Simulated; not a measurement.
The relaxed structure here is a generated cell of PbSe: the first start was made by placing the elements on the sites of a structure type, and the end was not matched to a known phase here, so it may be hypothetical. Known forms of PbSe include space group No. 225.

The end point of a relaxation of PbSe. Space group P4₂/mmc (No. 131). Method: PBE (plane waves to 420 eV, PAW, scalar-relativistic).

```cif
data_Pb2Se2
_chemical_formula_sum 'Pb2 Se2'
_space_group_name_H-M_alt 'P42/mmc'
_space_group_IT_number 131
_space_group_name_Hall '-P 4c 2'
_cell_length_a 4.26902
_cell_length_b 4.26902
_cell_length_c 8.24496
_cell_angle_alpha 90.000
_cell_angle_beta 90.000
_cell_angle_gamma 90.000
loop_
_atom_site_label
_atom_site_type_symbol
_atom_site_symmetry_multiplicity
_atom_site_Wyckoff_symbol
_atom_site_fract_x
_atom_site_fract_y
_atom_site_fract_z
_atom_site_occupancy
Pb1 Pb 2 c 0.00000 0.50000 0.00000 1
Se1 Se 2 e 0.00000 0.00000 0.25000 1
```

```yaml
volume_per_atom: 37.57 Å³
band_gap: no gap (metallic)
Density of states at the Fermi level: about 0.78 states/eV/atom (0.05 eV Fermi–Dirac broadening, 11×11×6 k-mesh)
shortest_distances: Pb–Se 2.97 Å
k-mesh: 11×11×6
```

Band energies at high-symmetry points (eV from the Fermi level; labels of this space group; no spin-orbit coupling), from −5 eV up to 3.7 eV:

```json
[
 {"point": "Γ", "energies": "-2.12 -1.86 -1.86 -0.67 -0.67 0.04 1.71 2.37 2.37"},
 {"point": "X", "energies": "-3.11 -2.19 -2.06 -1.51 -1.39 -0.53 1.37 2.89 3.32"},
 {"point": "M", "energies": "-3.82 -2.82 -2.82 -0.72 -0.72 -0.62 -0.60 0.36 1.98"},
 {"point": "Z", "energies": "-1.64 -1.64 -1.08 -1.08 -1.04 -1.04 2.60 2.60 3.28 3.28"},
 {"point": "R", "energies": "-3.54 -3.25 -1.45 -0.68 -0.62 -0.17 -0.04 2.34 2.90"},
 {"point": "A", "energies": "-2.92 -2.92 -2.65 -2.65 -0.40 -0.40 -0.20 -0.20"}
]
```

No spin polarisation in the result.

The run could not lower the symmetry of its start; a shaken copy of this end point relaxes with PBE to R3m (No. 160), 0.35 eV/atom lower.
